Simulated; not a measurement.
**Mg2Si (antifluorite type, space group Fm-3m), scan of one atom of the cell**

Starting cell, Mg$_{2}$Si (antifluorite type, space group Fm-3m):

```
CELL_PARAMETERS angstrom
      0.00000     3.16298     3.16298
      3.16298     0.00000     3.16298
      3.16298     3.16298     0.00000
ATOMIC_POSITIONS crystal
  Si 0.00000 0.00000 0.00000
  Mg 0.25000 0.25000 0.25000
  Mg 0.75000 0.75000 0.75000
```

Scan: atom 2 (Mg, nearest neighbour Si at 2.739 Å; its periodic images, 4.5 Å or more away, move with it) is displaced towards the nearest neighbour, direction (-0.577, -0.577, -0.577) in Cartesian axes, by s. The other atoms stay.

Calculation: PBEsol (plane waves to 420 eV, PAW, scalar-relativistic). k mesh 7×7×7 (Γ-centred), Fermi-Dirac smearing 0.05 eV. E stands for the smeared free energy. Stress and pressure are positive under compression. As the smearing reaches across the gap at some points, energies and forces of such displacements shift with the k mesh and the smearing. F∥ is the force on the atom along that direction. Mg2Si was relaxed with its symmetry unable to fall. The zero of ΔE is the undisplaced structure.

```tsv
s (Å)	ΔE (meV/cell)	P (GPa)	F∥ (eV/Å)
-0.820	779	4.1	1.284
-0.656	567	3.1	1.293
-0.492	361	2.0	1.196
-0.328	181	1.0	0.972
-0.164	51	0.3	0.586
0.000	0	0.0	0.000
0.164	65	0.4	-0.844
0.328	297	1.7	-2.056
0.492	771	4.3	-3.854
0.656	1612	8.6	-6.601
0.820	3017	15.0	-10.820
```

Derived quantities:

```
Item                                                                                                                                                    Value
--------------------------------------------------------  ---------------------------------------------------------------------------------------------------
Energy at s = 0.820 Å                                                                                                                           3017 meV/cell
Force along the line at s = -0.820 Å                                                                                                                1.28 eV/Å
Symmetry of the curve                                                                                     not even: the positive side lies higher at ±0.820 Å
Shape of the curve                                                                             a single well with its minimum at or next to zero displacement
Force constant k = d²E/ds² at s = 0 (finite differences)                                                                                           4.27 eV/Å²
Harmonic estimate at the end of the scan                  ½ks² = 1436 meV/cell against the computed 3017 meV/cell, so the well is stiffer than harmonic there
```

(A displaced cell: forces are minus the slopes of the energy, force constants its curvatures, and phonons follow from these.)
